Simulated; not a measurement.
Input file for the program:

Input:
```yaml
crystal:
  lattice:
    - [-2.0529986235, 2.0529986235, 5.1570910074]
    - [2.0529986235, -2.0529986235, 5.1570910074]
    - [2.0529986235, 2.0529986235, -5.1570910074]
  atoms:
    - { symbol: Y, position: [0.0, 0.0, 0.0] }
    - { symbol: Ge, position: [0.6219196763, 0.6219196763, 0.0] }
    - { symbol: Ge, position: [0.3780803237, 0.3780803237, 0.0] }
    - { symbol: Rh, position: [0.25, 0.75, 0.5] }
    - { symbol: Rh, position: [0.75, 0.25, 0.5] }
kpoints:
  mp_grid: { grid: [14, 14, 14] }
  band_path:
    path:
      - [[0.0, 0.0, 0.0], [0.0, 0.0, 0.5], [0.25, 0.25, 0.25], [0.0, 0.5, 0.0], [0.0, 0.0, 0.0], [0.5, 0.5, -0.5], [0.2896193854, 0.7103806146, -0.2896193854]]  # Γ-X-P-N-Γ-M-S
      - [[-0.2896193854, 0.2896193854, 0.2896193854], [0.0, 0.0, 0.0]]  # S_0-Γ
      - [[0.0, 0.0, 0.5], [-0.0792387708, 0.0792387708, 0.5]]  # X-R
      - [[0.5, 0.5, -0.0792387708], [0.5, 0.5, -0.5]]  # G-M
    npoints: 12
hamiltonian:
  xc: r2scan
  pseudopotentials: { kind: paw }
scf:
  n_extra_bands: 10
  convergence: { dr2_threshold: 0.0000000001 }
  occupations: { method: gaussian, width: 0.05 }
checkpoint: { write: metal.run }
output:
  forces: true
  stress: true
  eigenvalues: true
  cutoff_correction: 700 eV
  dos:
    e_range: [-15.0, 12.0]
    de: 0.05
    nscf_kmesh: { grid: [21, 21, 21] }
    projected: { site_lists: { cell: [Ge, Rh, Y] } }
```

Output (shortened):

```
basis.fft_grid_basis auto: the FFT boxes are laid along the combinations [[1, 0, 1], [0, 1, 1], [0, 0, 1]] of the cell's own vectors, 4.106, 4.106 and 5.918 Å …
Pseudopotential: Y, paw, valence charge 11
Pseudopotential: Ge, paw, valence charge 14
Pseudopotential: Rh, paw, valence charge 17
Functional definition: r2SCAN
Crystal: 5 atoms, lattice volume = 86.944 Å³
Basis set: ecut = 500 eV, 2219 PW (Γ), FFT grids on a1+a3, a2+a3, a3, exchange–correlation on 120×120×180 points (64 copies of the dense FFT grid, shifted against one another)
Bands: 47, of which v1, the nominal top of the filled ones, is band 37 counted from 1 (36 counted from 0)
Symmetry: 16 space group operations
Space group: I4/mmm (ITA 139), of the structure as read, at distance tolerance 4.4e-5 Å
k-points: 244 of 2744
SCF iter   1: F=—  HF=-25300.856121 eV  |F-HF|=—  |Δ(HF+E_count)|=         —  Δρ=9.68e-3  dr2=1.19e-1  dr2_τ=4.04e-2  ethr=1.77e-3  ⟨swp⟩=5.9  Hψ=39729  notcnv=0  defer=69
preconditioner: auto → Kerker (q_TF=auto, 2.650 Å⁻¹)
SCF iter   2: F=—  HF=-25300.891893 eV  |F-HF|=—  |Δ(HF+E_count)|=   3.58e-2  Δρ=5.48e-3  dr2=3.89e-2  dr2_τ=1.63e-3  ethr=1.63e-4  ⟨swp⟩=2.0  Hψ=21989  notcnv=0  defer=545
SCF iter   3: F=—  HF=-25300.887321 eV  |F-HF|=—  |Δ(HF+E_count)|=   4.57e-3  Δρ=2.09e-3  dr2=7.30e-3  dr2_τ=2.00e-4  ethr=5.33e-5  ⟨swp⟩=2.0  Hψ=12932  notcnv=0  defer=545
SCF iter   4: F=—  HF=-25300.886555 eV  |F-HF|=—  |Δ(HF+E_count)|=   7.66e-4  Δρ=8.64e-4  dr2=7.00e-4  dr2_τ=7.53e-5  ethr=1.00e-5  ⟨swp⟩=2.7  Hψ=19640  notcnv=0  defer=545
SCF iter   5: F=—  HF=-25300.886590 eV  |F-HF|=—  |Δ(HF+E_count)|=   3.56e-5  Δρ=3.93e-4  dr2=1.52e-4  dr2_τ=9.66e-6  ethr=9.59e-7  ⟨swp⟩=2.0  Hψ=17594  notcnv=0  defer=545
SCF iter   6: F=—  HF=-25300.886619 eV  |F-HF|=—  |Δ(HF+E_count)|=   2.86e-5  Δρ=1.10e-4  dr2=1.08e-5  dr2_τ=4.99e-7  ethr=2.08e-7  ⟨swp⟩=2.2  Hψ=15767  notcnv=0  defer=545
SCF iter   7: F=—  HF=-25300.886632 eV  |F-HF|=—  |Δ(HF+E_count)|=   1.36e-5  Δρ=3.89e-5  dr2=2.89e-6  dr2_τ=8.17e-8  ethr=1.48e-8  ⟨swp⟩=2.0  Hψ=17882  notcnv=0  defer=545
SCF iter   8: F=—  HF=-25300.886632 eV  |F-HF|=—  |Δ(HF+E_count)|=   6.11e-7  Δρ=1.06e-5  dr2=1.50e-7  dr2_τ=8.77e-9  ethr=3.95e-9  ⟨swp⟩=2.0  Hψ=13693  notcnv=0  defer=545
SCF iter  12: F=-25300.886632 eV  HF=-25300.886632 eV  |F-HF|=1.46e-11  |Δ(HF+E_count)|=  1.16e-10  Δρ=1.32e-7  dr2=1.11e-11  dr2_τ=5.42e-13  ethr=1.00e-12  ⟨swp⟩=9.0  Hψ=40070  notcnv=0
SCF 1 converged in 12 iterations: F = -25300.886632 eV  dr2 = 1.11e-11
NSCF: frozen V_eff on 112 k-points
NSCF: frozen V_eff on 726 k-points
SCF converged after 12 iterations
Free energy (F): -25300.886632 eV
Harris-Foulkes:  -25300.886632 eV  (|F-HF|=1.46e-11)
Internal energy: -25300.883424 eV  (E = F + TS)
E sigma→0 (E₀):  -25300.885028 eV
Entropy (-TS):   -0.003208 eV (-0.642 meV/atom)
Estimated correction to a cutoff of 700 eV: -0.006814 eV
Fermi energy:    15.715514 eV
--- Per-component energies (eV) ---
  E_band       = -610.995596
  E_kinetic    = 1680.748805
  E_local      = -9347.552696  (includes V_loc(G=0)·N_el)
  E_nonlocal   = 1602.392886
  E_hartree    = 3819.063861
  E_xc         = -743.941677
  E_vxc        = -993.058287  (∫ρ·V_xc dr)
  E_paw        = -14121.180795  (= ΣΔE_a)
  E_vpaw       = -1254.893921  (= ΣTr[D̂ρ^β])
  E_aug_tail   = 0.001315  (compensation charges beyond the density's cutoff)
  E_vtau       = 63.238613  (kinetic-family band-sum trace: ∫τ·v_τ [+ j·A + Jᵃ·Aᵃ] dr)
  E_ewald      = -8187.349720
  E_core_change = -3.065404  (= ΣΔE_core)
  E_smearing   = -0.003208  (= −TS)
  E_closure    = 0.000000  (closes the sum)
  Σ components = -25300.886632   (vs F -25300.886632, Δ=0.00e0)
  [band-id]    e_kinetic+e_local+e_nonlocal+2·e_hartree+e_vxc+e_vpaw+e_augmentation_tail+e_vtau = -610.995561   (vs E_band -610.995596, Δ=3.51e-5)
--- Forces (eV/Å), atoms counted from 1 ---
  atom   1  Y      0.00000000     0.00000000     0.00000000
  atom   2  Ge     0.00000000     0.00000000     0.00092383
  atom   3  Ge     0.00000000     0.00000000    -0.00092383
  atom   4  Rh     0.00000000     0.00000000     0.00000000
  atom   5  Rh     0.00000000     0.00000000     0.00000000
  max |Σ_I F_I| component: 6.94e-18 eV/Å
--- Stress (GPa, compression-positive) ---
       -0.006238       0.000000       0.000000
        0.000000      -0.006238       0.000000
        0.000000       0.000000      -0.004910
  P = ⅓ Tr σ = -0.0058 GPa (-0.058 kbar)
--- Band table (eV; the first three rows and the last of 244) ---
  k-point 0: bands = ["-65.2484", "-65.2165", "-32.4893", "-32.4893", "-32.3099", "-32.3099", "-32.3044", "-32.2621", "-28.8763", "-9.5996", "-9.5350", "-9.5350", "-9.4614", "-9.4577", "-9.4534", "-9.4470", "-9.4470", "-9.4357", "-9.4011", "-8.1831", …
  k-point 1: bands = ["-65.2476", "-65.2172", "-32.4905", "-32.4796", "-32.3201", "-32.3090", "-32.3033", "-32.2631", "-28.8759", "-9.5996", "-9.5355", "-9.5345", "-9.4614", "-9.4574", "-9.4546", "-9.4474", "-9.4473", "-9.4360", "-9.4004", "-8.1881", …
  k-point 2: bands = ["-65.2454", "-65.2194", "-32.4938", "-32.4525", "-32.3486", "-32.3065", "-32.3002", "-32.2659", "-28.8747", "-9.5995", "-9.5367", "-9.5336", "-9.4614", "-9.4573", "-9.4565", "-9.4486", "-9.4482", "-9.4370", "-9.3986", "-8.2013", …
  k-point 243: bands = ["-65.2484", "-65.2165", "-32.4893", "-32.4893", "-32.3099", "-32.3099", "-32.3052", "-32.2620", "-28.8750", "-9.5995", "-9.5342", "-9.5342", "-9.4692", "-9.4501", "-9.4481", "-9.4481", "-9.4468", "-9.4423", "-9.3990", "-8.1860", …
```

Cost: roughly 6 core-minutes on shared cores.

The first step of the workflow began from a Materials Project structure, measured or hypothetical; the Crystallography Open Database files this formula in space group No. 139, but the cells were not matched. Its standing as an ambient phase is unchecked. The r²SCAN relaxation kept the symmetry of its start; its stability against distortions is not shown here. No spin polarisation was allowed. Scalar-relativistic: spin–orbit coupling is off unless named, which matters more the heavier the elements.

Potentials: the later of the program's two PAW sets.

The program is a plane-wave DFT code.
